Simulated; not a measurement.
CaO:
```cif
data_CaO
_chemical_formula_sum 'Ca1 O1'
_space_group_name_H-M_alt 'Pm-3m'
_space_group_IT_number 221
_space_group_name_Hall '-P 4 2 3'
_cell_length_a 2.88812
_cell_length_b 2.88812
_cell_length_c 2.88812
_cell_angle_alpha 90.000
_cell_angle_beta 90.000
_cell_angle_gamma 90.000
loop_
_atom_site_label
_atom_site_type_symbol
_atom_site_symmetry_multiplicity
_atom_site_Wyckoff_symbol
_atom_site_fract_x
_atom_site_fract_y
_atom_site_fract_z
_atom_site_occupancy
Ca1 Ca 1 a 0.00000 0.00000 0.00000 1
O1 O 1 b 0.50000 0.50000 0.50000 1
```

A property workflow with PBEsol (plane waves, PAW), all on one shared machine, so costs are rough. They are CPU times relative to one bare SCF run on the 10×10×10 mesh. The meshes differ between some steps, as listed.

| step | k-mesh, cutoff | relative cost |
|---|---|---|
| first relaxation (coarse mesh) | 8×8×8, 420 eV | 4 |
| final relaxation | 10×10×10, 420 eV | 3 |
| SCF, bands and DOS | 10×10×10, 420 eV | 5 |
| effective masses | 10×10×10, 420 eV | 1 |
| optical spectrum (independent particles) | 8×8×8, 420 eV | 10 |
| HSE06 SCF and levels | 7×7×7, 420 eV | 30 |
| elastic tensor (finite strains) | 10×10×10, 420 eV | 9 |
| phonons at Γ (DFPT) with ε∞, Born charges | 10×10×10, 420 eV | 20 |
| ε∞ and Born charges (DFPT) | 10×10×10, 420 eV | 10 |
| phonon dispersion (DFPT) with ε∞, Born charges | 8×8×8 (q 4×4×4), 420 eV | 100 |
| six volumes for the equation of state | 10×10×10, 420 eV | 6 |

What the dearer levels buy for the gap:

```csv
level,"k-mesh, cutoff",gap (eV),cost per irreducible k-point (with the extra band points)
PBEsol,"10×10×10, 420 eV",2.69,1
HSE06,"7×7×7, 420 eV",4.48,80
```

Two routes to ε∞ (mean of the diagonal, meshes as listed). Independent particles give 4.75 at cost 10; DFPT with local fields gives 4.58 at cost 20 (that run also yields Born charges and phonons).

This is a known high-pressure phase of the composition, computed here at zero pressure and temperature. Symmetry was held in the PBEsol relaxation. At this level the phase is dynamically unstable (imaginary phonons).

Potentials: the earlier of the program's two PAW sets. The files were generated under PBE; for other functionals the program regenerates the frozen cores, and for LDA and PBEsol the local potential too.
